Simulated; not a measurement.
RaTe, relaxed from a wurtzite start to space group P6_3/mmc (read at 0.02 Å)

Method: PBE, scalar-relativistic; no spin polarisation; PAW, 600 eV, 4×4×4 k-mesh, Gaussian smearing of 0.05 eV; PAW files: the program's generated set soft_2.

```xyz
4
Lattice="6.1364 0.0000 0.0000 -3.0682 5.3143 0.0000 0.0000 0.0000 7.2176" Properties=species:S:1:pos:R:3 pbc="T T T"
Ra    3.0682    1.7714    0.4536
Ra    0.0000    3.5429    4.0624
Te    3.0682    1.7714    4.0588
Te    0.0000    3.5429    0.4500
```

This is a trial structure: the heavier alkaline earths' oxides and chalcogenides take the rock-salt structure.

The cell above was scaled in volume, and shape and atoms were relaxed at each volume within its symmetry. Energies are counted from the cell above.

```json
{"V (Å³/atom)": "55.607", "ΔE (meV/atom)": "11.91", "P from the stress (GPa)": "1.27"}
{"V (Å³/atom)": "56.489", "ΔE (meV/atom)": "6.04", "P from the stress (GPa)": "0.88"}
{"V (Å³/atom)": "57.666", "ΔE (meV/atom)": "1.35", "P from the stress (GPa)": "0.40"}
{"V (Å³/atom)": "58.843", "ΔE (meV/atom)": "0.00", "P from the stress (GPa)": "-0.03"}
{"V (Å³/atom)": "60.020", "ΔE (meV/atom)": "1.59", "P from the stress (GPa)": "-0.41"}
{"V (Å³/atom)": "61.197", "ΔE (meV/atom)": "5.90", "P from the stress (GPa)": "-0.76"}
{"V (Å³/atom)": "62.962", "ΔE (meV/atom)": "16.68", "P from the stress (GPa)": "-1.21"}
{"V (Å³/atom)": "64.727", "ΔE (meV/atom)": "32.04", "P from the stress (GPa)": "-1.59"}
```

Do the energies and the pressures agree? Compare −ΔE/ΔV between neighbouring points (1 meV/Å³ = 0.1602 GPa) with the mean of their pressures.

```json
{"interval (Å³/atom)": "55.61 to 56.49", "−ΔE/ΔV (GPa)": "1.1", "mean P (GPa)": "1.1"}
{"interval (Å³/atom)": "56.49 to 57.67", "−ΔE/ΔV (GPa)": "0.6", "mean P (GPa)": "0.6"}
{"interval (Å³/atom)": "57.67 to 58.84", "−ΔE/ΔV (GPa)": "0.2", "mean P (GPa)": "0.2"}
{"interval (Å³/atom)": "58.84 to 60.02", "−ΔE/ΔV (GPa)": "-0.2", "mean P (GPa)": "-0.2"}
{"interval (Å³/atom)": "60.02 to 61.20", "−ΔE/ΔV (GPa)": "-0.6", "mean P (GPa)": "-0.6"}
{"interval (Å³/atom)": "61.20 to 62.96", "−ΔE/ΔV (GPa)": "-1.0", "mean P (GPa)": "-1.0"}
{"interval (Å³/atom)": "62.96 to 64.73", "−ΔE/ΔV (GPa)": "-1.4", "mean P (GPa)": "-1.4"}
```
They differ by 0.01 GPa at most.

What do the two routes give for V0, B0 and B0′?

A third-order Birch–Murnaghan fit of the energies: V0 = 58.77 Å³/atom, B0 = 20 GPa, B0′ = 4.5. A polynomial of P in ln V, with B = −dP/d ln V at P = 0: V0 = 58.77 Å³/atom, B0 = 20 GPa, B0′ = 4.4.

B0·V0 = 20.3 GPa × 58.77 Å³ = 7.44 eV/atom sets the scale: near the minimum ΔE ≈ ½ B0 V0 x², with x = V/V0 − 1, and a pressure of 0.20 GPa squeezes the volume by about 1 %. At the ends of the curve: x = −5.4 % predicts 10.8 meV/atom and the run gives 11.9; x = +10.1 % predicts 38.2 meV/atom and the run gives 32.0. Compression costs more and expansion less than the parabola says, since the crystal stiffens as it shrinks; B0′ measures that.

 Scalar-relativistic only: spin–orbit splittings of the heavy atoms' levels are missing.

Wall-clock times with 4 atoms in the input, where recorded: PBE fixed-volume relaxation (7 runs), 24 to 36 s each; PBE single point, 2.6 min. They ran on 2 threads of Arm Neoverse V1. Launch command: `dft run input.yaml --threads 2 --pin off --max-ram 3072MiB --backend cpu --events-out ev --progress --plain --runs-dir out`. Each time covers all that its run computed. The hosts were shared, so the times are rough. The program was a development build.
